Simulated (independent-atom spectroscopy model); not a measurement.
Calculated for a thin film: kinematic factor at the mean atomic weight, Rutherford cross section in the laboratory frame with L'Ecuyer screening, area = atoms × cross section. Energy loss, isotope splitting and nuclear resonances are left out, resolution is ideal, and atoms about as light as the ion give no peak. Conditions: 1 MeV ⁴He ions, scattering angle 170°.

**Question.** Which composition gives this spectrum?

```csv
energy (keV),relative intensity
763,90.7
868,66.5
893,100.0
```

In this model the signal per atom, relative to the largest, is 0.227 for the peak at 763, 0.665 for the peak at 868, 1.00 for the peak at 893.

A. Pr₂CdNi₃
B. Pr₂CdNi₂
C. Pr₄CdNi
D. PrCdNi₄

**Answer.** D. Assignments: 763 Ni, 868 Cd, 893 Pr. Intensity over signal per atom gives Ni 90.7/0.227 ≈ 400, Cd 66.5/0.665 ≈ 100, Pr 100.0/1.00 ≈ 100, in the ratio 4 : 1 : 1.
